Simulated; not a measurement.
MnSi:
```
CELL_PARAMETERS angstrom
      4.55990     0.00000     0.00000
      0.00000     4.55990     0.00000
      0.00000     0.00000     4.55990
ATOMIC_POSITIONS crystal
  Mn 0.36093 0.13907 0.86093
  Mn 0.13907 0.86093 0.36093
  Mn 0.86093 0.36093 0.13907
  Mn 0.63907 0.63907 0.63907
  Si 0.65471 0.84529 0.15471
  Si 0.84529 0.15471 0.65471
  Si 0.15471 0.65471 0.84529
  Si 0.34529 0.34529 0.34529
```
The run started spin-polarised and ended ferromagnetic, with 8.09 μB per cell.

Relaxed with r²SCAN. Special points in fractions of this cell's reciprocal vectors: Γ (0.000, 0.000, 0.000); X (0.000, 0.500, 0.000); M (0.500, 0.500, 0.000); R (0.500, 0.500, 0.500); X1 (0.500, 0.000, 0.000).

Problem. List the band energies nearest the Fermi level at these points for r²SCAN (plane waves, PAW).

Solution. In eV from the Fermi level; about four levels below and three above (degenerate sets whole), none deeper than 8.9 eV; points with the same levels are listed once.

```
k                                  below                above
---  -----------------------------------  -------------------
Γ ↑        -1.25 -1.25 -0.23 -0.23 -0.23       2.52 2.52 2.52
X ↑              -0.99 -0.99 -0.73 -0.73  1.03 1.03 1.46 1.46
M ↑              -1.49 -1.49 -0.14 -0.14  0.52 0.52 2.12 2.12
R ↑              -0.38 -0.38 -0.38 -0.38  5.33 5.33 5.33 5.33
Γ ↓  -1.47 -1.47 -1.47 -1.35 -1.35 -1.35       1.49 1.49 1.49
X ↓              -1.47 -1.47 -0.74 -0.74  0.33 0.33 1.46 1.46
M ↓              -0.44 -0.44 -0.01 -0.01  0.25 0.25 0.48 0.48
R ↓              -1.47 -1.47 -1.47 -1.47  0.74 0.74 0.74 0.74
```

Space group P2_13. The r²SCAN relaxation kept the symmetry of its start. Magnetic state: ferromagnetic, chosen from 4 collinear starts compared on coarse meshes (ties went to the first, and starts can fall back to one state), not a proven ground state. Textbook magnetic order: helical. Other orbital occupations within this spin state were not tried. For itinerant 3d metals, meta-GGAs of the SCAN family and hybrids are commonly reported to give too large moments.

Potentials: the earlier of the program's two PAW sets. The files were generated under PBE; for other functionals the program regenerates the frozen cores, and for LDA and PBEsol the local potential too.
